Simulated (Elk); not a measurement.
# Magneto-optics of LiMnSe2 (P3m1)

```
CELL_PARAMETERS angstrom
3.99342 0.00000 0.00000
-1.99671 3.45840 0.00000
0.00000 0.00000 6.57119
ATOMIC_POSITIONS crystal
Li 0.00000 0.00000 0.82270
Mn 0.33333 0.66667 0.34165
Se 0.33333 0.66667 0.99060
Se 0.66667 0.33333 0.49326
```

Geometry: a structure from the Materials Project; nothing is relaxed.

Functional, mesh and filling: LDA, 6×6×4 k mesh, Fermi–Dirac smearing of 0.03 eV. Elk is version 11.2.3 with local patches, all-electron APW+lo. Site moments are integrated in spheres about the atoms. Seed fields start moments on Mn2↑.

Spin–orbit coupling is on, with moments along z. The ground state is converged again, to looser thresholds, on a 10×10×5 mesh, where the moments are read and the optical conductivity of independent particles is summed with a Lorentzian width of 0.4 eV and a Drude term of the same width. θ + iε = −σxy/(σxx √(1 + 4πiσxx/ω)) for light along z, polarised along x, and the spin magnetisation along +z, which has the majority spins' angular momentum along −z.

```tsv
ħω (eV)	rotation θ (°)	ellipticity ε (°)	Re σxx (10¹⁵ s⁻¹)	ω Im σxy (10³⁰ s⁻²)
0.50	-0.125	+0.231	1.78	+0.011
0.80	-0.478	+0.199	1.44	+0.054
1.10	-0.548	-0.245	1.20	+0.067
1.40	-0.209	-0.468	1.04	+0.044
1.70	+0.155	-0.338	0.99	+0.022
2.00	+0.205	+0.042	0.99	-0.008
2.29	-0.057	+0.157	1.08	-0.028
2.59	-0.065	+0.123	1.23	-0.032
2.89	-0.202	+0.303	1.42	-0.108
3.19	-0.599	+0.276	1.64	-0.155
3.49	-0.835	-0.197	1.85	+0.045
3.79	-0.601	-0.605	2.03	+0.314
4.09	-0.271	-0.735	2.13	+0.444
4.39	+0.016	-0.664	2.31	+0.476
4.69	+0.130	-0.502	2.56	+0.412
4.99	+0.172	-0.387	2.69	+0.330
5.29	+0.083	-0.272	2.80	+0.253
5.59	-0.050	-0.417	2.97	+0.458
5.89	+0.161	-0.665	3.32	+0.834
6.19	+0.516	-0.527	3.76	+0.612
6.49	+0.572	-0.263	4.16	+0.073
6.78	+0.567	-0.136	4.43	-0.298
```

Question: What spin and orbital moments go with this spectrum?

Answer: Site moments (μB): Li1 0.00, Mn2 3.52, Se3 -0.05, Se4 -0.02. Cell moment 4.00 μB. Orbital moments in the spheres (μB, signed like the spin moments): Li1 0.000, Mn2 -0.005, Se3 -0.016, Se4 -0.001.

Elk makes no search for lower states. An unnamed-code run of the same cell ends with similar spin moments, but no second code checked the orbital moments or the optical spectrum, which moves with the basis, the empty states and the mesh. None of this fixes the real material's magnetic order: only patterns that fit the cell were computed, without spin fluctuations and on one mesh and smearing, with a functional that can overstate moments.

Cost: the Elk run behind this (4 atoms in its input) took 17 min of wall time on 2 threads of Arm Neoverse V2. Command: `OMP_NUM_THREADS=2 elk`. The host was shared, so the time is rough.
